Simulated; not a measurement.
ZnSnN2:
```cif
data_N8Sn4Zn4
_chemical_formula_sum 'Zn4 Sn4 N8'
_space_group_name_H-M_alt 'Pna21'
_space_group_IT_number 33
_space_group_name_Hall 'P 2c -2n'
_cell_length_a 5.83368
_cell_length_b 6.71331
_cell_length_c 5.46621
_cell_angle_alpha 90.000
_cell_angle_beta 90.000
_cell_angle_gamma 90.000
loop_
_space_group_symop_operation_xyz
  'x, y, z'
  '-x, -y, z+1/2'
  '-x+1/2, y+1/2, z+1/2'
  'x+1/2, -y+1/2, z'
loop_
_atom_site_label
_atom_site_type_symbol
_atom_site_symmetry_multiplicity
_atom_site_Wyckoff_symbol
_atom_site_fract_x
_atom_site_fract_y
_atom_site_fract_z
_atom_site_occupancy
Zn1 Zn 4 a 0.41705 0.12506 0.49903 1
Sn1 Sn 4 a 0.08839 0.12487 0.99933 1
N1 N 4 a 0.08339 0.12687 0.37942 1
N2 N 4 a 0.07887 0.62304 0.37222 1
```

Relaxed at zero pressure with DFT-PBEsol with PAW potentials.

**Question.** The volume is raised by 9 % and shape and atoms relax at that volume. What pressure results, and how do the axes share the change?

**Answer.** -10.4 GPa; a 2.8 %, b 3.0 %, c 2.9 %; the energy rises by 42 meV/atom.

**Question.** The gap sampled on the k-mesh is 0.15 eV before. And after?

**Answer.** 0.02 eV.

**Question.** Give the new structure.

**Answer.** 
Space group Pna2₁ (No. 33); a = 5.998 Å, b = 6.915 Å, c = 5.626 Å, α = 90.00°, β = 90.00°, γ = 90.00°

```csv
atom,site,symmetry,x,y,z
Zn,4a,1,0.4170,0.1250,0.4989
Sn,4a,1,0.0861,0.1251,0.9992
N,4a,1,0.0814,0.1251,0.3769
N,4a,1,0.0822,0.6249,0.3749
```

The phase is kept; no other phase was compared at this pressure.

Space group Pna2_1. Symmetry was held in the PBEsol relaxation. Spin–orbit coupling is left out wherever it is not named.

Potentials: the later of the program's two PAW sets.
